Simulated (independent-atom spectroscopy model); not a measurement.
## Microprobe k-ratios of Li₂ZnCl₄

Material: Li₂ZnCl₄, density 2.652 g/cm³ (from a cell in the Crystallography Open Database). Simulated microprobe data: single-scattering Monte Carlo (8000 tracks, Dirac elastic cross sections, Joy-Luo stopping), k-ratios against notional pure-element standards, absorption on the way out, no fluorescence or Coster-Kronig feeding. H to Be give no line.

Beam 15 keV at normal incidence, take-off angle 52.5°.

```tsv
line	mass share (%)	k-ratio	k / mass fraction	escaping fraction	mean depth (nm)
Zn Kα	29.6	0.265	0.90	0.99	380
Cl Kα	64.2	0.614	0.96	0.90	640
```

Run: 0.59 s of CPU time on 1 thread of Intel(R) Xeon(R) Processor @ 2.60GHz (shared host), peak memory 0.87 GiB. The time includes the standards where they had not yet been cached.
